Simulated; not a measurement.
# Property card for SnSe

SnSe:
```
CELL_PARAMETERS angstrom
      0.00000     3.00747     3.00747
      3.00747     0.00000     3.00747
      3.00747     3.00747     0.00000
ATOMIC_POSITIONS crystal
  Se 0.00000 0.00000 0.00000
  Sn 0.50000 0.50000 0.50000
```

Space group Fm-3m (No. 225), rock salt; conventional cell a = b = c = 6.015 Å, α = β = γ = 90.00°.

Method: the unnamed program at the r²SCAN level (PAW). Geometry: relaxed at this level of theory. Other levels are named where they apply.

**Cell and energy**

```
Item                                                           Value
-----------------------------------------------------  -------------
Volume per atom                                             27.20 Å³
Density                                                   6.03 g/cm³
Formation energy from the elements (no fitted shifts)  -0.41 eV/atom
```

**Electronic structure**

```
Property                                                                                                    Value
------------------------------------  ---------------------------------------------------------------------------
Electronic character                  no gap, with almost no states at the Fermi level (zero-gap or semimetallic)
Density of states at the Fermi level                                 0.00 states/eV per atom (mean over ±0.08 eV)
```

**Mechanics**

```
Quantity                                                                       Value
--------------------------------------------  --------------------------------------
Bulk modulus (Birch–Murnaghan fit)                                          529 kbar
Pressure derivative B′                                                           4.2
Elastic constants (relaxed ions, GPa)              C11 = 136, C12 = 11.9, C44 = 18.1
Mechanical stability                          stable (all eigenvalues of C positive)
Hill bulk and shear moduli                                         53.2 and 30.5 GPa
Young's modulus                                                             76.9 GPa
Poisson's ratio                                                                 0.26
Debye temperature from the elastic constants                                   247 K
```

The cell is a constructed one: a structure type filled with these elements; the Crystallography Open Database files this formula in space group No. 225, but the cells were not matched. It is not the phase usual at ambient conditions (space group No. 62). The r²SCAN relaxation kept the symmetry of its start; whether a distortion lowers the energy is not shown. As this level gives no gap, shear constants depend on the k-mesh and smearing (Fermi–Dirac, 0.1 eV here). The references are the lowest solids computed at this level, not always the standard phases. Scalar-relativistic: spin–orbit coupling is off unless named, which matters more the heavier the elements.

Potentials: the later of the program's two PAW sets.
